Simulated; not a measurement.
**Elastic constants of NbCd3 at 8 GPa (stress–strain coefficients): input and output**

These are results of DFT PBEsol, scalar-relativistic, plane waves, PAW, not measurements.

Launched with:
```bash
dft run input.yaml --threads 1 --pin off --max-ram 3072MiB --backend cpu --events-out ev --progress --plain --runs-dir out
```

Input (bare energies are in eV):
```yaml
crystal:
  lattice:
    - [4.1466710638, 0.0, 0.0]
    - [0.0, 4.1466710638, 0.0]
    - [0.0, 0.0, 4.1466710638]
  atoms:
    - { symbol: Nb, position: [0.0, 0.0, 0.0] }
    - { symbol: Cd, position: [0.0, 0.5, 0.5] }
    - { symbol: Cd, position: [0.5, 0.0, 0.5] }
    - { symbol: Cd, position: [0.5, 0.5, 0.0] }
basis:
  ecutwfc: 420
kpoints:
  mp_grid: { grid: [10, 10, 10] }
hamiltonian:
  xc: pbesol
scf:
  occupations: { method: fermi_dirac, width: 0.15 }
output:
  forces: true
  stress: true
  eigenvalues: true
elastic:
  mode: relaxed_ion
  amplitude: 0.005
  stencil: two_point
```

From the output:
```
--- Elastic constants: 2 strain directions × 2 members + reference (group order 48) ---
  dense FFT box of the reference and of every strained cell: 30×30×30
  strains applied: 11, 23; error gains: componentwise 1.00 (the most a stress slope's error grows in a printed constant), spectral 1.73 (1 for all six strains in a standard setting)
  C = ∂σ_k/∂η_j (tension-positive GPa; Voigt order 11 22 33 23 13 12):
       207.098    119.402    119.402     -0.000     -0.000     -0.000
       119.402    207.098    119.402     -0.000     -0.000     -0.000
       119.402    119.402    207.098     -0.000     -0.000     -0.000
        -0.000     -0.000     -0.000     89.843      0.000      0.000
        -0.000     -0.000      0.000      0.000     89.843      0.000
         0.000     -0.000      0.000      0.000      0.000     89.843
  reference stress σ⁰ (GPa):     -8.009     -8.009     -8.009     -0.000     -0.000     -0.000
  C* (energy form; C + prestress term) asymmetry max|C*_kj − C*_jk| = 9.948e-14 GPa — a small one proves nothing (zero by symmetry where the batch's group is 432, −43m or m−3m); a large one is finite-difference/SCF noise where every solve ...
  moduli (Voigt/Reuss/Hill, GPa): K = 148.63/148.63/148.63   G = 71.45/63.29/67.37   E = 175.57   ν = 0.303
  mechanically stable: yes (min eigenvalue of sym C = 87.70 GPa)
  strain η (Voigt 11):  stress-route row diagonal C_11 = 207.10 GPa, energy-path curvature d²(F+E_count+ΔE)/dδ²/Ω₀ = 207.09 GPa
         δ    σ_11 (GPa) F (eV) n_scf n_hpsi n_pw
    -5.000e-3      -9.0572      -29047.1870841      10  101671   1406   relax 0 steps, max|allowed force component| 6.30e-28 eV/Å
     5.000e-3      -6.9862      -29047.2227457       7   80010   1420   relax 0 steps, max|allowed force component| 5.66e-28 eV/Å
  strain η (Voigt 23):  stress-route row diagonal C_44 = 89.84 GPa, energy-path curvature d²(F+E_count+ΔE)/dδ²/Ω₀ = 93.87 GPa
         δ    σ_23 (GPa) F (eV) n_scf n_hpsi n_pw
    -5.000e-3      -0.4492      -29047.2055429       9  142930   1410   relax 0 steps, max|allowed force component| 1.48e-28 eV/Å
     5.000e-3       0.4492      -29047.2055429       7  123691   1410   relax 0 steps, max|allowed force component| 1.53e-28 eV/Å
```

Time: 31 s on 1 thread of AMD EPYC 9R45 96-Core Processor (Zen 5), with other jobs on the host, peak memory 0.75 GiB.

In a metal, frequencies and elastic constants depend on the k mesh and the smearing, soft modes and shear constants most. Other phases may be more stable at this pressure.